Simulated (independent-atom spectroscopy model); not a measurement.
## Angle-resolved photoemission from 1.4 nm GaAs on Si

Simulated: angle-resolved photoelectron peak ratio of a uniform film on a substrate, with effective attenuation lengths from TPP-2M inelastic mean free paths (nominal band gaps) corrected for elastic scattering by the single-scattering albedo, Dirac-Hartree-Slater cross sections, magic-angle geometry in the dipole approximation. Angles are from the surface normal. Film GaAs (5.31 g/cm³) on Si (2.33 g/cm³), photon energy 5414.7 eV, peaks As 2p3/2 (film) and Si 1s (substrate).

Attenuation lengths: 6.24 nm for the film peak in the film, 5.53 nm for the substrate peak in the film and 6.42 nm in the substrate.

The ratio is R = R∞·[1 − exp(−d/(L_f cos θ))]/exp(−d/(L_s cos θ)), with L_f and L_s the first two lengths and R∞ = 0.4773 the ratio of the bulk signals, which holds the third.

| emission angle (°) | film/substrate ratio |
| --- | --- |
| 0 | 0.124 |
| 10 | 0.126 |
| 20 | 0.133 |
| 30 | 0.146 |
| 40 | 0.169 |
| 45 | 0.186 |
| 50 | 0.209 |
| 55 | 0.240 |
